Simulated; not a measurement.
# Trial structures of NaCu3O2

NaCu3O2 was placed in 4 structures, taken from a database of computed structures, borrowed from other compounds or built from prototypes, and relaxed with PBEsol and then r2SCAN+rVV10, symmetry kept. Energies are static, from a final single point; gaps are the least over its mesh and special points. Computed values for non-magnetic cells; some structures come from databases, others from prototypes and may be hypothetical.

| start | ends in | volume (Å³/atom) | energy, r2SCAN+rVV10 (meV/atom) | gap, r2SCAN+rVV10 (eV) | shaken (PBEsol) |
| --- | --- | --- | --- | --- | --- |
| database cell Ibam (12 atoms) | Ibam | 12.50 | 0 | 1.19 | not tested |
| PrCu3Pd2 type (No. 44) | Immm | 12.23 | 328 | metal | not tested |
| CsCu3O2 type (No. 164) | P-3m1 | 14.69 | 142 | 1.28 | falls 23 meV |
| ScCo3B2 type (No. 191) | P6/mmm | 11.65 | 443 | metal | not tested |

Energies count from the lowest cell; the last column tells what a randomly displaced small cell does when relaxed without symmetry, which tests only the distortions that fit it.

Of the symmetric cells the lowest is the one started from database cell Ibam (12 atoms), which ends in Ibam (No. 72), 142 meV an atom below the next (CsCu3O2 type (No. 164)). Other structures, not tried here, could lie lower.

The cells shaken are PBEsol's, whose volumes can differ from those tabled by ten per cent. The falls are PBEsol's, in meV an atom on the shaken cell's own mesh; a cell that falls isn't a minimum, and its place in the table may change once it distorts.

The cells in order of energy (the first three):
- database cell Ibam (12 atoms): Ibam, 12.50 Å³ an atom. Na is surrounded by 4 O at 2.26 Å; Cu is surrounded by 2 O at 1.87 Å; Cu is surrounded by 2 O at 1.85 Å; O is surrounded by 3 Cu at 1.85–1.87 Å and 2 Na at 2.26 Å.
- CsCu3O2 type (No. 164): P-3m1, 14.69 Å³ an atom. Around Na lie 6 O at 3.04 Å and 12 Cu at 3.22 Å; around Cu lie 2 O at 1.83 Å and 4 Cu at 2.52 Å and 4 Na at 3.22 Å; around O lie 3 Cu at 1.83 Å and 3 Na at 3.04 Å.
- PrCu3Pd2 type (No. 44): Immm, 12.23 Å³ an atom. Around Na lie 4 O at 2.50 Å; around Cu lie 2 O at 2.03 Å and 3 Cu at 2.43–2.48 Å; around Cu lie 2 O at 1.78 Å and 4 Cu at 2.48 Å; around O lie 3 Cu at 1.78–2.03 Å and 2 Na at 2.50 Å.

The lowest symmetric cell:
```yaml
crystal:
  lattice:
    - [-2.89068, 4.75103, 2.73156]
    - [2.89068, -4.75103, 2.73156]
    - [2.89068, 4.75103, -2.73156]
  atoms:
    - { symbol: Na, position: [0.25000, 0.75000, 0.50000] }
    - { symbol: Na, position: [0.75000, 0.25000, 0.50000] }
    - { symbol: Cu, position: [0.50000, 0.50000, 0.00000] }
    - { symbol: Cu, position: [0.00000, 0.00000, 0.00000] }
    - { symbol: Cu, position: [0.00000, 0.50000, 0.00000] }
    - { symbol: Cu, position: [0.50000, 0.00000, 0.00000] }
    - { symbol: Cu, position: [0.50000, 0.50000, 0.50000] }
    - { symbol: Cu, position: [0.00000, 0.00000, 0.50000] }
    - { symbol: O, position: [0.88076, 0.25793, 0.13868] }
    - { symbol: O, position: [0.38076, 0.24207, 0.62283] }
    - { symbol: O, position: [0.61924, 0.75793, 0.37717] }
    - { symbol: O, position: [0.11924, 0.74207, 0.86132] }
```

Wall time of the runs with 6 to 12 atoms in the input: r2SCAN+rVV10 single point (4 runs), 7.3 to 80 s each; r2SCAN+rVV10 relaxation (4 runs), 40 s to 2.8 min each; PBEsol relaxation (5 runs), 15 s to 9.4 min each. They ran on 2 to 4 threads of various AMD EPYC and Arm Neoverse processors. Launch command of the longest: `dft run input.yaml --threads 2 --pin off --max-ram 2211MiB --backend cpu --events-out ev --progress --plain --runs-dir out`. Each time covers all that its run computed. The hosts were shared with other jobs. The program was a development build.
